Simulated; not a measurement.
MgSnN₂ in space group Pna2_1 (No. 33; Mg on 4a, Sn on 4a, N on 4a, N on 4a) at seven volumes, the unnamed program at the PBEsol level (PAW), shape and atoms relaxed at each. One row is withheld.

```csv
V (Å³/atom),P (GPa),gap on the k-mesh (eV)
12.679,14.60,1.45
13.097,8.95,1.34
13.515,4.13,1.23
13.933,0.00,1.12
14.351,-3.52,1.01
14.769,-6.53,0.91
15.187,?,?
```

### Question
Fit the shown pressures and predict the withheld one.

### Answer
Third-order Birch–Murnaghan: P = (3/2)B₀(x^(7/2) − x^(5/2))[1 + (3/4)(B′ − 4)(x − 1)] with x = (V₀/V)^(2/3). Least squares on the six rows gives V₀ = 13.934 Å³/atom, B₀ = 126.8 GPa, B′ = 4.21. At V = 15.187, x = 0.9442 and P = -9.11 GPa. The run itself gave -9.09 GPa.

### Question
Do the same for the gap.

### Answer
A parabola in y = ln(V/V₀) gives E_g = 1.12 + (-3.6)y + (-1)y² eV; at y = 0.0861 that is 0.80 eV. The run gave 0.81 eV.

The cell was relaxed with PBEsol under the symmetry of its start. Scalar-relativistic: spin–orbit coupling is off unless named, which matters more the heavier the elements.

Potentials: the later of the program's two PAW sets.
